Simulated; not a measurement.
LiHg:
```yaml
crystal:
  lattice:
    - [3.33821, 0.00000, 0.00000]
    - [0.00000, 3.33821, 0.00000]
    - [0.00000, 0.00000, 3.33821]
  atoms:
    - { symbol: Li, position: [0.00000, 0.00000, 0.00000] }
    - { symbol: Hg, position: [0.50000, 0.50000, 0.50000] }
```

Relaxed with PBE. Special points in fractions of this cell's reciprocal vectors: Γ (0.000, 0.000, 0.000); X (0.000, 0.500, 0.000); M (0.500, 0.500, 0.000); R (0.500, 0.500, 0.500).

### Question
List the band energies nearest the Fermi level at these points for DFT-PBE with PAW potentials.

### Answer
In eV from the Fermi level; about four levels below and three above (degenerate sets whole), none deeper than 8.9 eV; … stands for higher levels left out; points with the same levels are listed once.

```json
[
 {"k": "Γ", "below": "-7.82 -7.82 -6.74 -6.74 -6.74", "above": "5.01 5.01 5.01"},
 {"k": "X", "below": "-7.14 -7.14 -6.71 -4.64 -2.41", "above": "9.00 9.00 9.75 9.75"},
 {"k": "M", "below": "-6.34 -1.95 -0.99 -0.99", "above": "5.07 9.93 …"},
 {"k": "R", "below": "-7.71 -7.71 -7.71 -6.31 -6.31", "above": "0.77 2.36 2.36 2.36"}
]
```

Space group Pm-3m (CsCl type). The workflow started from an entry of the Crystallography Open Database (COD). Whether it is the stable phase at ambient conditions was not checked. The cell was relaxed with PBE under the symmetry of its start; whether a distortion lowers the energy is not shown. Scalar-relativistic: spin–orbit coupling is off unless named, which matters more the heavier the elements.

Potentials: the later of the program's two PAW sets.
